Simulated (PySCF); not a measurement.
A molecule has these computed properties:

```
Property                                                                                             Value
----------------------------------------------------------------------------------------------  ----------
orbital gap (PBE/def2-TZVPD, PySCF; gas phase, geometry PBE-D3(BJ)/def2-TZVP)                      7.55 eV
dipole moment (ωB97X/def2-TZVPD, PySCF; gas phase, geometry PBE-D3(BJ)/def2-TZVP)                   2.03 D
dipole moment (PBE/def2-TZVPD, PySCF; gas phase, geometry PBE-D3(BJ)/def2-TZVP)                     1.90 D
mean static polarisability (PBE/def2-TZVPD, PySCF; gas phase, geometry PBE-D3(BJ)/def2-TZVP)    30.8 bohr³
highest occupied level (ωB97X/def2-TZVPD, PySCF; gas phase, geometry PBE-D3(BJ)/def2-TZVP)       -11.94 eV
mean static polarisability (ωB97X/def2-TZVPD, PySCF; gas phase, geometry PBE-D3(BJ)/def2-TZVP)  29.3 bohr³
highest occupied level (PBE/def2-TZVPD, PySCF; gas phase, geometry PBE-D3(BJ)/def2-TZVP)          -7.73 eV
orbital gap (ωB97X/def2-TZVPD, PySCF; gas phase, geometry PBE-D3(BJ)/def2-TZVP)                   14.08 eV
```

Q: To which candidate do these values belong?
A) FGa cation (SMILES [F][Ga], charge +1, multiplicity 2)
B) H3FHf (SMILES [F][HfH3])
C) C2H5F (SMILES CCF)
D) C2H5Zn (SMILES C[CH2][Zn], multiplicity 2)

A: C, C2H5F (SMILES CCF). The others differ: H3FHf (SMILES [F][HfH3]) has dipole moment 0.52 D (PBE/def2-TZVPD, PySCF; gas phase, geometry r2SCAN-D4/def2-TZVP) and orbital gap 4.28 eV (PBE/def2-TZVPD, PySCF; gas phase, geometry r2SCAN-D4/def2-TZVP); C2H5Zn (SMILES C[CH2][Zn], multiplicity 2) has dipole moment 0.64 D (ωB97X/def2-TZVPD, PySCF; gas phase, geometry B3LYP-D3(BJ)/def2-SVP) and dipole moment 0.68 D (PBE/def2-TZVPD, PySCF; gas phase, geometry B3LYP-D3(BJ)/def2-SVP); FGa cation (SMILES [F][Ga], charge +1, multiplicity 2) has mean static polarisability 20.5 bohr³ (PBE/def2-TZVPD, PySCF; gas phase, geometry PBE0-D3(BJ)/def2-TZVPD) and mean static polarisability 20.4 bohr³ (ωB97X/def2-TZVPD, PySCF; gas phase, geometry PBE0-D3(BJ)/def2-TZVPD).
